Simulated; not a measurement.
Al$_{3}$V:
```cif
data_Al3V
_chemical_formula_sum 'Al3 V1'
_space_group_name_H-M_alt 'P 1'
_space_group_IT_number 1
_cell_length_a 4.93642
_cell_length_b 4.93642
_cell_length_c 4.93642
_cell_angle_alpha 135.132
_cell_angle_beta 135.132
_cell_angle_gamma 65.325
loop_
_space_group_symop_operation_xyz
  'x, y, z'
loop_
_atom_site_label
_atom_site_type_symbol
_atom_site_fract_x
_atom_site_fract_y
_atom_site_fract_z
_atom_site_occupancy
Al1 Al 0.50000 0.50000 0.00000 1
Al2 Al 0.75000 0.25000 0.50000 1
Al3 Al 0.25000 0.75000 0.50000 1
V1 V 0.00000 0.00000 0.00000 1
```

Relaxed with PBE.

Q: Which orbitals make up the states near the Fermi level in plane-wave PAW PBE?

A: Within 0.5 eV of the Fermi level: V 3d 79 %, Al 3p 16 %. Projections are on Löwdin-orthogonalised atomic valence shells; empty p or d shells of many metals are not among them.

Q: Tabulate the density of states.

A: States/eV per cell of 4 atoms, in 0.25 eV bins, energy from the Fermi level.

```csv
E (eV),total,V 3d,Al 3p,Al 3s
-7.85,0.83,0.02,0.46,0.31
-7.60,0.72,0.02,0.40,0.26
-7.35,0.76,0.03,0.44,0.25
-7.10,1.00,0.05,0.58,0.32
-6.85,0.98,0.06,0.57,0.32
-6.60,0.96,0.07,0.56,0.31
-6.35,0.90,0.07,0.52,0.28
-6.10,0.78,0.06,0.46,0.23
-5.85,0.88,0.07,0.52,0.24
-5.60,0.97,0.08,0.58,0.26
-5.35,1.12,0.10,0.66,0.31
-5.10,1.24,0.12,0.70,0.36
-4.85,1.21,0.14,0.67,0.35
-4.60,1.15,0.15,0.64,0.31
-4.35,1.20,0.17,0.70,0.28
-4.10,1.34,0.20,0.82,0.26
-3.85,1.35,0.21,0.85,0.23
-3.60,1.26,0.19,0.82,0.19
-3.35,1.39,0.24,0.89,0.19
-3.10,1.64,0.32,0.93,0.32
-2.85,1.71,0.41,0.90,0.34
-2.60,1.89,0.49,1.04,0.30
-2.35,2.11,0.61,1.17,0.26
-2.10,2.42,0.82,1.26,0.25
-1.85,2.77,1.11,1.33,0.24
-1.60,3.63,1.67,1.66,0.21
-1.35,3.19,1.57,1.34,0.18
-1.10,2.88,1.67,0.98,0.15
-0.85,3.11,2.09,0.80,0.12
-0.60,2.18,1.59,0.44,0.08
-0.35,1.84,1.46,0.29,0.03
-0.10,1.38,1.20,0.13,0.01
0.15,0.38,0.29,0.08,0.00
0.40,1.10,0.77,0.25,0.03
0.65,3.22,2.31,0.59,0.14
0.90,6.89,5.40,0.86,0.24
1.15,2.62,1.49,0.80,0.13
1.40,1.82,0.79,0.73,0.09
1.65,2.28,0.83,0.79,0.30
1.90,2.06,0.83,0.62,0.32
2.15,3.01,1.47,0.71,0.52
2.40,1.80,0.79,0.46,0.33
2.65,2.17,0.90,0.54,0.49
2.90,2.74,0.93,0.71,0.66
3.15,2.91,0.89,0.81,0.71
3.40,2.39,0.59,0.83,0.58
3.65,2.15,0.45,0.84,0.49
3.90,2.20,0.40,0.93,0.50
4.15,2.13,0.35,0.93,0.47
```

Space group I4/mmm. The workflow started from a Materials Project entry (that database holds measured and hypothetical structures alike); the Crystallography Open Database copy checked does not list it. With Al and V taken as one species the cell has the higher symmetry I4/mmm, so it may be an ordered model of a mixed-site phase. Its standing as an ambient phase is unchecked. The PBE relaxation kept the symmetry of its start; its stability against distortions is not shown here. No spin polarisation was allowed.

Potentials: the later of the program's two PAW sets.
